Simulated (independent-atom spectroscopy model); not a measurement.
**X-ray reflectivity of SnO₂ / ZnO / Ag / Al / InP**

Calculated: specular X-ray reflectivity by Parratt recursion with Névot-Croce roughness and Henke factors; no beam divergence or background; θ is the grazing angle of incidence, not 2θ. Photon energy 8047.8 eV; layers from the top.

```
layer  density (g/cm³)  thickness (nm)  roughness of its top (nm)
 SnO₂              6.5            4.97                       0.48
  ZnO             4.77            2.12                       0.23
   Ag            10.46            9.38                       0.15
   Al             2.52            5.71                       0.65
  InP             4.81       substrate                       0.54
```

(θ (°), log₁₀ R): (0.090, -0.02), (0.130, -0.03), (0.170, -0.04), (0.210, -0.05), (0.250, -0.07), (0.290, -0.09), (0.330, -0.14), (0.370, -0.22), (0.410, -0.41), (0.450, -0.85), (0.490, -1.07), (0.530, -1.00), (0.570, -1.17), (0.610, -1.62), (0.650, -2.08), (0.690, -1.86), (0.730, -1.70), (0.770, -1.73), (0.810, -1.89), (0.850, -2.15), (0.890, -2.55), (0.930, -3.13), (0.970, -3.49), (1.010, -3.37), (1.050, -3.59), (1.090, -4.92), (1.130, -3.48), (1.170, -2.89), (1.210, -2.66), (1.250, -2.63), (1.290, -2.75), (1.330, -3.01), (1.370, -3.38), (1.410, -3.66), (1.450, -3.70), (1.490, -3.73), (1.530, -3.88), (1.570, -4.15), (1.610, -4.48), (1.650, -4.57)

The reflectivity stays below one half from 0.41° on. Away from its ends the grid shows 4 minima deeper than 0.02 in log₁₀ R, and log₁₀ R is -4.6 at 1.65°.
